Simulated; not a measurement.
Relaxed-ion elastic tensor of CeO2 (fluorite, space group No. 225) in GPa (Voigt order), PBEsol (plane waves, PAW); density 7.27 g/cm³, 13.11 Å³ per atom.

```json
[
 {"": "1", "1": "358", "2": "109", "3": "109", "4": "0.0", "5": "0.0", "6": "0.0"},
 {"": "2", "1": "109", "2": "358", "3": "109", "4": "0.0", "5": "0.0", "6": "0.0"},
 {"": "3", "1": "109", "2": "109", "3": "358", "4": "0.0", "5": "0.0", "6": "0.0"},
 {"": "4", "1": "0.0", "2": "0.0", "3": "0.0", "4": "59.2", "5": "0.0", "6": "0.0"},
 {"": "5", "1": "0.0", "2": "0.0", "3": "0.0", "4": "0.0", "5": "59.2", "6": "0.0"},
 {"": "6", "1": "0.0", "2": "0.0", "3": "0.0", "4": "0.0", "5": "0.0", "6": "59.2"}
]
```

**Question.** Is the crystal mechanically stable?

**Answer.** Yes: the smallest eigenvalue of C is 59.2 GPa.

**Question.** Work out the Voigt, Reuss and Hill averages.

**Answer.** K_V = 192, K_R = 192, K_H = 192; G_V = 85.3, G_R = 74.9, G_H = 80.1 GPa.

**Question.** Give Young's modulus, Poisson's ratio, Pugh's ratio and the universal anisotropy index.

**Answer.** E = 9KG/(3K + G) = 211 GPa; ν = 0.32; K/G = 2.40 (above the Pugh limit of 1.75, but that is a rule for metals: CeO2 is a brittle ceramic); A_U = 5G_V/G_R + K_V/K_R − 6 = 0.69.

**Question.** Estimate the sound speeds and the Debye temperature.

**Answer.** v_l = √((K + 4G/3)/ρ) = 6420 m/s, v_t = √(G/ρ) = 3320 m/s, mean 3720 m/s; Θ = (h/k)(3n/4πV)^(1/3) v_m = 469 K.

**Question.** Give the Zener ratio and Young's modulus along [100], [110] and [111].

**Answer.** A = 2C44/(C11 − C12) = 0.48; 1/E = S11 − 2(S11 − S12 − S44/2)Γ with Γ = 0, 1/4, 1/3 gives 307, 183, 161 GPa.

**Question.** Solve the Christoffel equation for the three sound speeds along [100], [110], [111].

**Answer.** Eigenvalues of C_ijkl n_j n_l equal ρv². In km/s, slowest first: [100] 2.85, 2.85, 7.02; [110] 2.85, 4.14, 6.35; [111] 3.76, 3.76, 6.11.

Space group Fm-3m (fluorite). The PBEsol relaxation kept the symmetry of its start; phonons on a q-mesh show no instability. The run is not spin-polarised. The 4f shell is in the valence. No Hubbard U is applied. Spin–orbit coupling is left out wherever it is not named.

Potentials: the later of the program's two PAW sets.
